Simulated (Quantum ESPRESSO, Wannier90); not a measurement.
# Wannier functions of WSe₂ monolayer

```xyz
3
Lattice="3.3199 0.0000 0.0000 -1.6600 2.8751 0.0000 0.0000 0.0000 17.3244" Properties=species:S:1:pos:R:3 pbc="T T F"
W     -1.6600     0.9584     0.0000
Se     1.6600    -0.9584    -1.6622
Se     1.6600    -0.9584     1.6622
```

Structure: Materials Project mp-1821, symmetrised, not relaxed again. Computed values, not measurements, from PBEsol: Quantum ESPRESSO (norm-conserving PseudoDojo potentials, cutoff 69 Ry, spinors with spin-orbit coupling) on a Γ-centred 6×6×1 mesh, then Wannier90. Density: 12×12×1 mesh, cold smearing 0.01 Ry. The layer is cut from the bulk entry, unrelaxed, and repeats every 17.3 Å along c.

The model has 22 functions (hydrogen-like W: d; Se: p), is frozen up to 3.6 eV relative to the valence-band maximum and follows pw.x to 13 meV rms, 68 meV at worst, for states up to 2.2 eV relative to the valence-band maximum; higher states were not compared on the path.

How large is the Berry curvature Ω_z (Ω = ∇×A, A = i⟨u|∇u⟩), summed over the model's filled bands (both spins), along the path Γ–M–K–Γ?

It peaks at -28 Å² at K, and has the opposite sign at −k.

| k1 | k2 | Ω_z (Å²) |
|---|---|---|
| 0.000 | 0.000 | 0.00 |
| 0.038 | 0.000 | 0.07 |
| 0.096 | 0.000 | 0.02 |
| 0.135 | 0.000 | -0.05 |
| 0.192 | 0.000 | 0.00 |
| 0.231 | 0.000 | 0.07 |
| 0.288 | 0.000 | 0.12 |
| 0.327 | 0.000 | 0.12 |
| 0.385 | 0.000 | 0.14 |
| 0.423 | 0.000 | 0.15 |
| 0.462 | 0.000 | 0.11 |
| 0.489 | 0.022 | -0.40 |
| 0.467 | 0.067 | -1.40 |
| 0.433 | 0.133 | -3.46 |
| 0.411 | 0.178 | -5.26 |
| 0.378 | 0.244 | -11.17 |
| 0.356 | 0.289 | -20.35 |
| 0.322 | 0.322 | -25.26 |
| 0.300 | 0.300 | -12.95 |
| 0.267 | 0.267 | -4.17 |
| 0.244 | 0.244 | -3.01 |
| 0.222 | 0.222 | -3.43 |
| 0.189 | 0.189 | -5.04 |
| 0.167 | 0.167 | -5.14 |
| 0.133 | 0.133 | -4.28 |
| 0.111 | 0.111 | -3.55 |
| 0.078 | 0.078 | -1.73 |
| 0.056 | 0.056 | -0.64 |
| 0.022 | 0.022 | 0.00 |
| 0.000 | 0.000 | 0.00 |
